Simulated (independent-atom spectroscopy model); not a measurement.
X-ray reflectivity of GaP / GaN / Nb / Ga₂O₃ / Si

Simulated: specular X-ray reflectivity by Parratt recursion with Névot-Croce roughness and Henke factors; no beam divergence or background; θ is the grazing angle of incidence, not 2θ. Photon energy 8047.8 eV; layers from the top.

| layer | density (g/cm³) | thickness (nm) | roughness of its top (nm) |
| --- | --- | --- | --- |
| GaP | 4.13 | 4.18 | 0.55 |
| GaN | 5.51 | 1.69 | 0.18 |
| Nb | 8.34 | 16.7 | 0.56 |
| Ga₂O₃ | 5.77 | 34.7 | 0.71 |
| Si | 2.33 | substrate | 0.22 |

| θ (°) | log₁₀ R |
| --- | --- |
| 0.07 | -0.01 |
| 0.09 | -0.01 |
| 0.11 | -0.01 |
| 0.13 | -0.01 |
| 0.15 | -0.01 |
| 0.17 | -0.02 |
| 0.19 | -0.02 |
| 0.21 | -0.02 |
| 0.23 | -0.03 |
| 0.25 | -0.03 |
| 0.27 | -0.04 |
| 0.29 | -0.05 |
| 0.31 | -0.06 |
| 0.33 | -0.08 |
| 0.35 | -0.11 |
| 0.37 | -0.18 |
| 0.39 | -0.35 |
| 0.41 | -0.56 |
| 0.43 | -1.33 |
| 0.45 | -2.00 |
| 0.47 | -3.01 |
| 0.49 | -2.13 |
| 0.51 | -1.83 |
| 0.53 | -2.08 |
| 0.55 | -2.77 |
| 0.57 | -2.30 |
| 0.59 | -1.88 |
| 0.61 | -2.03 |
| 0.63 | -2.94 |
| 0.65 | -2.65 |
| 0.67 | -2.46 |
| 0.69 | -3.43 |
| 0.71 | -2.55 |
| 0.73 | -2.13 |
| 0.75 | -2.27 |
| 0.77 | -2.66 |
| 0.79 | -2.37 |
| 0.81 | -2.28 |
| 0.83 | -2.73 |
| 0.85 | -3.54 |

The reflectivity stays below one half from 0.39° on. Away from its ends the grid shows 5 minima deeper than 0.02 in log₁₀ R, and log₁₀ R is -3.5 at 0.85°. Above the critical angle this step would barely resolve the fastest fringes.
